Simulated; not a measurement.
The relaxed structure here is a generated cell of Be: the first start was made by placing the elements on the sites of a structure type, and the end was not matched to a known phase here, so it may be hypothetical. Known forms of Be include space group No. 194.

The end point of a relaxation of Be. Space group Im-3m (No. 229), bcc (W type). All values below come from PBE (plane waves to 420 eV, PAW, scalar-relativistic).

```xyz
1
Lattice="-1.2500 1.2500 1.2500 1.2500 -1.2500 1.2500 1.2500 1.2500 -1.2500" Properties=species:S:1:pos:R:3 pbc="T T T"
Be     0.0000     0.0000     0.0000
```

For Be, the volume per atom is 7.81 Å³, the shortest distances is Be–Be 2.17 Å and the k-mesh is 26×26×26.

No spin polarisation in the result.

The run could not lose the symmetry of its start, so the end can be a saddle point.
